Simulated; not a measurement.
Mg2Sn (antifluorite type, space group Fm-3m)

```
CELL_PARAMETERS angstrom
      0.00000     3.40806     3.40806
      3.40806     0.00000     3.40806
      3.40806     3.40806     0.00000
ATOMIC_POSITIONS crystal
  Sn 0.00000 0.00000 0.00000
  Mg 0.25000 0.25000 0.25000
  Mg 0.75000 0.75000 0.75000
```

Scan: atom 1 (Sn, nearest neighbour Mg at 2.951 Å; its periodic images, 4.8 Å or more away, move with it) is displaced along Cartesian z, direction (0.000, 0.000, 1.000) in Cartesian axes, by s. The other atoms stay.

Level of theory: PBE (plane waves to 420 eV, PAW, scalar-relativistic). k mesh 10×10×10 (Γ-centred), Fermi-Dirac smearing 0.05 eV. Energies are smeared free energies. With partly filled bands, energies and forces of such displacements shift with the k mesh and the smearing. At this level the bands of Mg2Sn touch or barely overlap; measurements give the solid a gap. Mg2Sn was relaxed with its symmetry unable to fall. ΔE is measured from the undisplaced structure. The last digit holds for this mesh only.

| s (Å) | ΔE (meV/cell) |
|---|---|
| -0.300 | 188.3 |
| -0.240 | 121.1 |
| -0.180 | 68.4 |
| -0.120 | withheld |
| -0.060 | 7.6 |
| 0.000 | 0.0 |
| 0.060 | 7.6 |
| 0.120 | withheld |
| 0.180 | 68.4 |
| 0.240 | 121.1 |
| 0.300 | 188.3 |

### Question
Fit an even polynomial form (powers 2, 4) to the given rows and predict ΔE at s = 0.120.

### Answer
Least squares on the 9 given rows: ΔE = (2121)·s² + (-320.6)·s⁴, in meV/cell with s in Å; root-mean-square residual 0.02 meV/cell. At 0.120 the fit gives 30.5 meV/cell; the calculation gives 30.5 meV/cell, the same to the digits shown. The quadratic term alone would give 30.5 meV/cell.

(For displaced atoms, the force is minus the slope of the energy, and its curvature is a force constant, which sets phonon frequencies.)
